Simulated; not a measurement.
## Is this TiGe stable against decomposition?

All numbers below come from an electronic-structure code, DFT PBE, scalar-relativistic, plane waves, PAW. Settings: cutoff 420 eV, Γ-centred meshes spaced at most about 0.3 Å⁻¹, and about 0.25 Å⁻¹ or finer for metals (2π included), Gaussian smearing. No spin polarisation.

Formation energies are uncorrected and refer to the elements' standard structures at the same level.

These are static total energies at zero pressure.

The competitors are the elements and 6 reference phases of this chemical system (from databases or known types: Ti3Ge, Ti5Ge3, Ti5Ge4, Ti6Ge5, TiGe, TiGe2), relaxed at the same level; other known phases may be missing.

The candidate was reached from: RbI type (Fm-3m).

```yaml
crystal:
  lattice:
    - [0.00000, 2.59633, 2.59633]
    - [2.59633, 0.00000, 2.59633]
    - [2.59633, 2.59633, 0.00000]
  atoms:
    - { symbol: Ti, position: [0.00000, 0.00000, 0.00000] }
    - { symbol: Ge, position: [0.50000, 0.50000, 0.50000] }
```

Q: Is it stable, and against what?

A: Not stable. Its formation energy is -0.477 eV/atom. The lowest competing mixture at this composition is this:

| phase | space group | source | share of atoms | ΔE_f (eV/atom) |
| --- | --- | --- | --- | --- |
| Ti5Ge4 | Pnma (No. 62) | Materials Project | 0.7500 | -0.692 |
| TiGe2 | Fddd (No. 70) | COD | 0.2500 | -0.424 |

The mixture lies at -0.625 eV/atom, and the candidate lies 148 meV/atom above it. The candidate matches no cell in the subsets of the Crystallography Open Database and the Materials Project at hand. It is metastable at best. Whether it is a true minimum wasn't tested by phonons. It has the rock salt type.
